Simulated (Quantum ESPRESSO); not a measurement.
Quadrupole interaction in MgH2

```yaml
crystal:
  lattice:
    - [4.47669, 0.00000, 0.00000]
    - [0.00000, 4.47669, 0.00000]
    - [0.00000, 0.00000, 2.99254]
  atoms:
    - { symbol: Mg, position: [0.50000, 0.50000, 0.50000] }
    - { symbol: Mg, position: [0.00000, 0.00000, 0.00000] }
    - { symbol: H, position: [0.69557, 0.69557, 0.00000] }
    - { symbol: H, position: [0.30443, 0.30443, 0.00000] }
    - { symbol: H, position: [0.80443, 0.19557, 0.50000] }
    - { symbol: H, position: [0.19557, 0.80443, 0.50000] }
```
The geometry is a computed Materials Project entry, not a measured one. It is MgH2 in P4₂/mnm. Stability against distortions was not tested.

Principal values are ordered |Vxx| ≤ |Vyy| ≤ |Vzz|, η = (Vxx − Vyy)/Vzz, and C_Q = eQVzz/h is given by its size. Cores are frozen. Against all-electron runs on small test molecules, this scheme's |Vzz| missed by −3 to +1 % on H. Mg had no test against all-electron runs.

Quadrupole moments taken as inputs (sizes, barn, from the tables of PySCF and pymatgen): ²⁵Mg 0.199, ²H 0.00286.

**Question.** What do the calculations give at each independent site (field gradients by the PAW reconstruction of the field gradient on a scalar-relativistic PBE ground state (a modified build of Quantum ESPRESSO, JTH datasets), 30 Ha, k-mesh 5×5×7 through Γ)?

**Answer.** 
| site | site symmetry | Vzz (a.u.) | η_Q | ∣C_Q∣ (MHz) |
|---|---|---|---|---|
| Mg (atoms 1, 2) | mmm | 0.073 | 0.90 | 3.40 (²⁵Mg) |
| H (atoms 3, 4, 5, 6) | m2m | -0.056 | 0.61 | 0.038 (²H) |
